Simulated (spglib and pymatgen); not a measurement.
**Ti4AlN3: a form to analyse**

```yaml
crystal:
  lattice:
    - [2.98465, 0.00000, 0.00000]
    - [-1.49233, 2.58478, 0.00000]
    - [0.00000, 0.00000, 23.41642]
  atoms:
    - { symbol: Ti, position: [0.33333, 0.66667, 0.44604] }
    - { symbol: Ti, position: [0.66667, 0.33333, 0.55396] }
    - { symbol: Ti, position: [0.66667, 0.33333, 0.94604] }
    - { symbol: Ti, position: [0.33333, 0.66667, 0.05396] }
    - { symbol: Ti, position: [0.00000, 0.00000, 0.65475] }
    - { symbol: Ti, position: [0.00000, 0.00000, 0.34525] }
    - { symbol: Ti, position: [0.00000, 0.00000, 0.15475] }
    - { symbol: Ti, position: [0.00000, 0.00000, 0.84525] }
    - { symbol: Al, position: [0.66667, 0.33333, 0.75000] }
    - { symbol: Al, position: [0.33333, 0.66667, 0.25000] }
    - { symbol: N, position: [0.66667, 0.33333, 0.10548] }
    - { symbol: N, position: [0.33333, 0.66667, 0.89452] }
    - { symbol: N, position: [0.33333, 0.66667, 0.60548] }
    - { symbol: N, position: [0.66667, 0.33333, 0.39452] }
    - { symbol: N, position: [0.00000, 0.00000, 0.50000] }
    - { symbol: N, position: [0.00000, 0.00000, 0.00000] }
```

Q: Compute the reciprocal basis b1, b2, b3 (a_i·b_j = 2π δ_ij).

A: rows in 1/Å:
```
2.1052  1.2154  0.0000
0.0000  2.4308  0.0000
0.0000  0.0000  0.2683
```

Zone volume 1.373 Å⁻³.

Q: How many irreducible k-points remain of a Γ-centred 12×12×1 mesh, with time reversal?

A: 19 of 144.

The structure is the DFT-relaxed one (GGA, GGA+U or r2SCAN) of Materials Project entry mp-568934. Worked out with spglib and pymatgen to 0.01 Å.
